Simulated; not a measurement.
Here is the system:

ScF3:
```cif
data_F3Sc
_chemical_formula_sum 'Sc1 F3'
_space_group_name_H-M_alt 'P 1'
_space_group_IT_number 1
_cell_length_a 4.02136
_cell_length_b 4.02136
_cell_length_c 4.02136
_cell_angle_alpha 90.000
_cell_angle_beta 90.000
_cell_angle_gamma 90.000
loop_
_space_group_symop_operation_xyz
  'x, y, z'
loop_
_atom_site_label
_atom_site_type_symbol
_atom_site_fract_x
_atom_site_fract_y
_atom_site_fract_z
_atom_site_occupancy
Sc1 Sc 0.00000 0.00000 0.00000 1
F1 F 0.00000 0.00000 0.50000 1
F2 F 0.50000 0.00000 0.00000 1
F3 F 0.00000 0.50000 0.00000 1
```

This is the PBEsol-relaxed structure.

Question: All from PBEsol in a plane-wave PAW code, unless another level is named. Predict the Born charges (a third of the trace).

Answer: Sc +3.98, F -1.33 e.

Question: Predict the electronic dielectric constant ε∞ (DFPT).

Answer: 2.25.

Space group Pm-3m (ReO3 type). The workflow started from a Materials Project entry (that database holds measured and hypothetical structures alike); the Crystallography Open Database files this formula in space group No. 221, but the cells were not matched. Its standing as an ambient phase is unchecked. The cell was relaxed with PBEsol under the symmetry of its start; its stability against distortions is not shown here. No spin polarisation was allowed.

Potentials: the earlier of the program's two PAW sets. The files were generated under PBE; for other functionals the program regenerates the frozen cores, and for LDA and PBEsol the local potential too.
